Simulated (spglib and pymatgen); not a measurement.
NbAl$_{3}$ in I4/mmm

```cif
data_Al6Nb2
_chemical_formula_sum 'Al6 Nb2'
_space_group_name_H-M_alt 'I4/mmm'
_space_group_IT_number 139
_space_group_name_Hall '-I 4 2'
_cell_length_a 3.83397
_cell_length_b 3.83397
_cell_length_c 8.58490
_cell_angle_alpha 90.000
_cell_angle_beta 90.000
_cell_angle_gamma 90.000
loop_
_atom_site_label
_atom_site_type_symbol
_atom_site_symmetry_multiplicity
_atom_site_Wyckoff_symbol
_atom_site_fract_x
_atom_site_fract_y
_atom_site_fract_z
_atom_site_occupancy
Al1 Al 2 b 0.00000 0.00000 0.50000 1
Al2 Al 4 d 0.00000 0.50000 0.25000 1
Nb1 Nb 2 a 0.00000 0.00000 0.00000 1
```

Q: What layers does a cut along (110) meet, and what is the surface unit cell?

A: Surface mesh 5.077 Å × 5.077 Å, angle 115.4°, area 23.27 Å². The stacking repeats (up to a lateral shift) every 2.711 Å. Layers (atoms within 0.1 Å grouped), per mesh:

```json
[
 {"layer": "1", "height (Å)": "0.00", "atoms": "Al2", "gap to next (Å)": "1.36"},
 {"layer": "2", "height (Å)": "1.36", "atoms": "Al Nb", "gap to next (Å)": "1.36"}
]
```

Coordinates from mp-1842 of the Materials Project (computed, not measured). Worked out with spglib and pymatgen to 0.01 Å.
